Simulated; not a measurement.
The end point of a relaxation of VN. Space group P4/nmm (No. 129). Method: PBEsol (plane waves to 420 eV, PAW, scalar-relativistic).

```cif
data_N2V2
_chemical_formula_sum 'V2 N2'
_space_group_name_H-M_alt 'P4/nmm :1'
_space_group_IT_number 129
_space_group_name_Hall 'P 4ab 2ab -1ab'
_cell_length_a 2.84976
_cell_length_b 2.84976
_cell_length_c 4.16114
_cell_angle_alpha 90.000
_cell_angle_beta 90.000
_cell_angle_gamma 90.000
loop_
_space_group_symop_operation_xyz
  'x, y, z'
  '-y+1/2, x+1/2, z'
  '-x, -y, z'
  'y+1/2, -x+1/2, z'
  'x+1/2, -y+1/2, -z'
  '-y, -x, -z'
  '-x+1/2, y+1/2, -z'
  'y, x, -z'
  '-x+1/2, -y+1/2, -z'
  'y, -x, -z'
  'x+1/2, y+1/2, -z'
  '-y, x, -z'
  '-x, y, z'
  'y+1/2, x+1/2, z'
  'x, -y, z'
  '-y+1/2, -x+1/2, z'
loop_
_atom_site_label
_atom_site_type_symbol
_atom_site_symmetry_multiplicity
_atom_site_Wyckoff_symbol
_atom_site_fract_x
_atom_site_fract_y
_atom_site_fract_z
_atom_site_occupancy
V1 V 2 c 0.00000 0.50000 0.27849 1
N1 N 2 c 0.50000 0.00000 0.23350 1
```

| Item | Value |
|---|---|
| Volume per atom | 8.45 Å³ |
| Band gap | no gap (metallic) |
| Density of states at the Fermi level | about 0.76 states/eV/atom (0.05 eV Fermi–Dirac broadening, 16×16×11 k-mesh) |
| Shortest distances | N–V 2.02 Å; V–V 2.73 Å; N–N 2.80 Å |
| k-mesh | 16×16×11 |

Band energies at high-symmetry points (eV from the Fermi level; labels of this space group; no spin-orbit coupling), from −5 eV up to 2.7 eV:

```tsv
point	energies
Γ	-4.04 -3.46 -3.46 -2.24 -2.22 -2.22 -1.63 -1.36 -1.36 -0.38 -0.24 0.68 1.73 1.73
X	0.11 0.11 0.88 0.88 1.22 1.22 2.14 2.14
M	-3.88 -3.88 -3.86 -3.86 -3.68 -3.68 0.72 0.72 1.49 1.49 1.76 1.76
Z	-3.91 -3.91 -3.41 -3.01 -3.01 -2.47 -0.14 0.21 0.21 0.41 2.02 2.02 2.30
R	0.77 0.77 0.80 0.80 1.41 1.41
A	-1.19 -1.19 1.49 1.49 1.52 1.52 2.29 2.29
```

No spin polarisation in the result.

It was reached from a disturbed copy of a P2₁3 (No. 198) cell, against which it lies -0.01 eV/atom.

The first start was generated by placing the elements on the sites of a structure type. Materials Project lists a structure of VN in the same space group, P4/nmm (No. 129); the sites were not compared with it, nor with measured phases. Known forms of VN include space group No. 225.
